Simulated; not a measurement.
## Calculated with an electronic-structure code: KTiC$_{2}$F$_{6}$, settings compared

Run with:

```bash
dft run input.yaml --threads 1 --pin off --max-ram 2560MiB --backend cpu --events-out ev --progress --plain --runs-dir out
```

Input:

```yaml
crystal:
  lattice:
    - [0.0, 3.80034425, 3.80034425]
    - [3.80034425, 0.0, 3.80034425]
    - [3.80034425, 3.80034425, 0.0]
  atoms:
    - { symbol: C, position: [0.25, 0.25, 0.25] }
    - { symbol: C, position: [0.75, 0.75, 0.75] }
    - { symbol: K, position: [0.5, 0.5, 0.5] }
    - { symbol: F, position: [0.78, 0.22, 0.22] }
    - { symbol: F, position: [0.22, 0.78, 0.22] }
    - { symbol: F, position: [0.22, 0.78, 0.78] }
    - { symbol: F, position: [0.78, 0.22, 0.78] }
    - { symbol: F, position: [0.22, 0.22, 0.78] }
    - { symbol: F, position: [0.78, 0.78, 0.22] }
    - { symbol: Ti, position: [0.0, 0.0, 0.0] }
  symmetry: { tolerance: 0.0003 }
kpoints:
  mp_grid: { grid: [4, 4, 4], shift: [0, 0, 0] }
magnetization:
  spin_polarized: false
scf:
  occupations: { method: methfessel_paxton, width: 0.0459 }
hamiltonian:
  pseudopotentials: { kind: paw }
  xc: r2scan
basis:
  ecutwfc: 500
output:
  forces: true
  stress: true
  eigenvalues: true
```

Origin of the cell: a known structure type with other elements, at an estimated volume, so it need not be a known compound.

Output of this run (shortened):

```
Pseudopotentials: kind: paw
Pseudopotential: C, paw, valence charge 4, recommended cutoff 500 eV (meta_gga), C.paw
Pseudopotential: K, paw, valence charge 9, recommended cutoff 500 eV (meta_gga), K.paw
Pseudopotential: F, paw, valence charge 7, recommended cutoff 500 eV (meta_gga), F.paw
Pseudopotential: Ti, paw, valence charge 12, recommended cutoff 500 eV (meta_gga), Ti.paw
Functional definition: r2SCAN
  exchange = r2scan_x(k0 = k0, k1 = k1, a1 = a1)
  correlation = r2scan_c
Crystal: 10 atoms, lattice volume = 109.774 Å³
Basis set: ecut = 500 eV, 2741 PW (Γ), exchange–correlation on 160×160×160 points (64 copies of the dense FFT grid, shifted against one another)
Bands: 46, of which v1, the nominal top of the filled ones, is band 36 counted from 1 (35 counted from 0)
[… 15 lines left out …]
Initial density: superposition of atomic densities (neutral atoms: chi_scale 0, normalization atom), corrected by the library's trained network
Functional: x = r2scan, c = r2scan; τ floored in thin density (d = 2e-4 eV/Å³)
SCF iter   1: F=—  HF=-9393.630224 eV  Δρ=2.32e-2  dr2=6.22e-1  dr2_τ=6.01e-1  defer=5
SCF iter   2: F=—  HF=-9393.686132 eV  S|Δr|=    0.00e0  Δρ=7.91e-3  dr2=3.29e-2  dr2_τ=1.35e-2  defer=24
SCF iter   3: F=—  HF=-9393.681639 eV  S|Δr|=    0.00e0  Δρ=3.59e-3  dr2=1.24e-2  dr2_τ=8.54e-4  defer=24
SCF iter   4: F=—  HF=-9393.678078 eV  S|Δr|=    0.00e0  Δρ=8.12e-4  dr2=5.21e-4  dr2_τ=4.95e-5  defer=24
SCF iter   5: F=—  HF=-9393.678230 eV  S|Δr|=    0.00e0  Δρ=2.88e-4  dr2=1.30e-4  dr2_τ=8.13e-6  defer=24
SCF iter   6: F=—  HF=-9393.678217 eV  S|Δr|=    0.00e0  Δρ=9.48e-5  dr2=1.24e-5  dr2_τ=7.51e-7  defer=24
SCF iter   7: F=—  HF=-9393.678225 eV  S|Δr|=    0.00e0  Δρ=3.43e-5  dr2=1.61e-6  dr2_τ=1.05e-7  defer=24
SCF iter   8: F=-9393.678224 eV  HF=-9393.678224 eV  S|Δr|=    0.00e0  Δρ=5.90e-6  dr2=8.65e-8  dr2_τ=4.76e-9
SCF 1 converged in 8 iterations: F = -9393.678224 eV  dr2 = 8.65e-8
SCF converged after 8 iterations
Stability not checked: this state was not tested for a lower state beside it, because cold or Methfessel-Paxton smearing, or corrected tetrahedra, fill the levels in a way that the test cannot read (fill_not_monotonic; […]
Free energy (F): -9393.678224 eV
Harris-Foulkes:  -9393.678224 eV  (|F-HF|=2.99e-8)
Internal energy: -9393.674363 eV  (E = F + TS)
E sigma→0 (E₀):  -9393.677259 eV
Entropy (-TS):   -0.003862 eV (-0.386 meV/atom)
Fermi energy:    5.914830 eV
--- Per-component energies (eV) ---
  E_band       = -552.572934
  E_kinetic    = 1964.106528
  E_local      = -6101.186809  (includes V_loc(G=0)·N_el)
  E_nonlocal   = 514.698180
  E_hartree    = 2384.432830
  E_xc         = -794.839833
  E_vxc        = -1141.991817  (∫ρ·V_xc dr)
  E_paw        = -3264.702601  (= ΣΔE_a)
  E_vpaw       = -633.459930  (= ΣTr[D̂ρ^β])
  E_aug_tail   = 0.006636  (compensation charges beyond the density's cutoff)
  E_vtau       = 76.387352  (kinetic-family band-sum trace: ∫τ·v_τ [+ j·A + Jᵃ·Aᵃ] dr)
  E_ewald      = -4095.501755
  E_core_change = -0.687539  (= ΣΔE_core)
  E_smearing   = -0.003862  (= −TS)
  Σ components = -9393.678224   (vs F -9393.678224, Δ=0.00e0)
--- Forces (eV/Å), atoms counted from 1 ---
[… 5 lines left out …]
  atom   6  F     -5.745953    -0.000000     0.000000
  atom   7  F      0.000000    -5.745953    -0.000000
  atom   8  F      0.000000     0.000000     5.745953
  atom   9  F     -0.000000    -0.000000    -5.745953
  atom  10  Ti     0.000000    -0.000000     0.000000
  max |Σ_I F_I| component: 8.88e-16 eV/Å
--- Stress (GPa, compression-positive) ---
       60.030338      -0.000000       0.000000
        0.000000      60.030338       0.000000
        0.000000       0.000000      60.030338
  P = ⅓ Tr σ = 60.0303 GPa (600.303 kbar)
```

The same input was run again with these changes:

1. `kpoints.mp_grid.grid` [4, 4, 4] → [1, 1, 1]; `basis.xc_grid` default → 4; `magnetization` { spin_polarized: false } → { spin_polarized: true } (starts: random); typed moments: C1 -4, C2 1, K3 4, F4 4, F5 -1, F6 -4, F7 1, F8 0.5, F9 -4, Ti10 4
2. `kpoints.mp_grid.shift` [0, 0, 0] → [0.5, 0.5, 0.5]; `scf.eigensolver.kind` default → davidson
3. `scf.occupations.method` methfessel_paxton → cold; `scf.occupations.width` 0.0459 → 0.1; `scf.lower_state_search` default → standard
4. `scf.occupations` { method: methfessel_paxton, width: 0.0459 } → { method: fixed }; `scf.max_iter` default → 100

```tsv
run	end	SCF iterations	P (GPa)	max force component (eV/Å)	moment (μB)	ΔE(σ→0) (meV/atom)
base	converged	8	60.03	5.746	–	0
1	cut by time	102	–	–	–	–
2	converged	8	59.98	5.746	–	-1.83
3	converged	8	60.02	5.742	–	-0.20
4	input refused	0	–	–	–	–
```

Energies are compared only where functional, datasets, charge and starting cell are the same.

Caveats of the base run: no moments, though an odd count or open d shells may carry them; the given cell is far from equilibrium, with atoms too close or a volume far off; the k mesh is coarse if the cell is a metal.

Run 2: the k mesh keeps only part of the crystal's symmetry.

The base run ran for 8.3 s on 1 thread of Arm Neoverse V2 (shared host), peak memory 0.72 GiB, from the program's own first density.
